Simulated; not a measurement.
Molecular dynamics on a 1×1×1 supercell (4 atoms) of MgSnP₂ (ordering on zincblende), relaxed with r2SCAN. Forces come from PBE in a PAW code: a Langevin thermostat at fixed volume, 2200 K, steps of 2 fs. Computed, non-magnetic; the trajectory is short and the cell small, so nothing here is a converged average. The structure comes from a prototype and may be hypothetical.

```yaml
crystal:
  lattice:
    - [2.068870209, 1.1944627721, 6.7767425307]
    - [-2.068870209, 1.1944627721, 6.7767425307]
    - [0.0, -2.3889255442, 6.7767425307]
  atoms:
    - { symbol: Mg, position: [1.0079247156, 0.0079247156, 0.0079247156] }
    - { symbol: Sn, position: [0.491756403, 0.491756403, 0.491756403] }
    - { symbol: P, position: [0.3724192581, 0.3724192581, 0.3724192581] }
    - { symbol: P, position: [0.8778996232, 0.8778996232, 0.8778996232] }
kpoints:
  mp_grid: { grid: [4, 4, 4] }
hamiltonian:
  xc: pbe
scf:
  occupations: { method: fermi_dirac, width: 0.19 }
md:
  ensemble: nvt_langevin
  temperature: 2200
  timestep: 2.0
  n_steps: 20
  initial_velocities: maxwell_boltzmann
  seed: 8169
```

Run as `dft run input.yaml --threads 4 --pin off --max-ram 3686MiB --backend cpu --events-out ev --progress --plain --runs-dir out`.

Problem. What wall time did it need on 4 threads of Arm Neoverse V1 (shared host), load about 0.6 per core, and what peak of host memory did it reach?

Solution. About 33 s, with a peak of 0.43 GiB.

| step | t (fs) | T (K) | free energy F from step 0 (meV/atom) | kinetic energy (meV/atom) | largest force (eV/Å) |
| --- | --- | --- | --- | --- | --- |
| 0 | 0 | 1650 | 0.0 | 213.3 | 0.33 |
| 1 | 2 | 1524 | 4.5 | 197.0 | 0.53 |
| 2 | 4 | 1303 | 12.9 | 168.5 | 0.80 |
| 3 | 6 | 1196 | 24.2 | 154.6 | 1.07 |
| 4 | 8 | 1230 | 38.5 | 159.0 | 1.33 |
| 5 | 10 | 1034 | 55.5 | 133.6 | 1.60 |
| 6 | 12 | 1100 | 73.9 | 142.1 | 1.83 |
| 7 | 14 | 1268 | 92.9 | 163.9 | 2.01 |
| 8 | 16 | 1436 | 112.3 | 185.6 | 2.14 |
| 9 | 18 | 1307 | 131.1 | 169.0 | 2.26 |
| 10 | 20 | 927 | 143.2 | 119.9 | 2.30 |
| 11 | 22 | 942 | 147.6 | 121.8 | 2.23 |
| 12 | 24 | 1030 | 147.2 | 133.1 | 2.13 |
| 13 | 26 | 1040 | 144.7 | 134.4 | 2.09 |
| 14 | 28 | 916 | 142.3 | 118.4 | 2.10 |
| 15 | 30 | 726 | 139.7 | 93.9 | 2.17 |
| 16 | 32 | 761 | 137.9 | 98.4 | 2.26 |
| 17 | 34 | 797 | 136.8 | 103.0 | 2.41 |
| 18 | 36 | 568 | 132.3 | 73.4 | 2.54 |
| 19 | 38 | 790 | 121.8 | 102.1 | 2.53 |
| 20 | 40 | 1051 | 105.0 | 135.9 | 2.41 |

The temperature starts at 1650 K, is lowest at step 18 (568 K, 36 fs) and ends at 1051 K. The thermostat hasn't had time to restore it. The atoms start on their lattice sites with kinetic energy alone, so much of it first passes into potential energy. The first value is 3/4 of the setting, since velocities are drawn without the motion of the centre of mass and T is counted over all atoms. By the last step the atoms have moved 0.20 Å in the root mean square, the drift of the whole cell taken out, 0.30 Å at most.

Positions (Å) and forces (eV/Å) at step 20:
```
Mg   2.061   1.482   7.101    -0.485  -2.142  -0.980
Sn  -0.122  -0.054   9.934    -0.304  -0.484   0.976
P   -0.114   0.094   7.565     0.445   1.983  -0.627
P   -0.180  -0.132  17.766     0.344   0.643   0.630
```
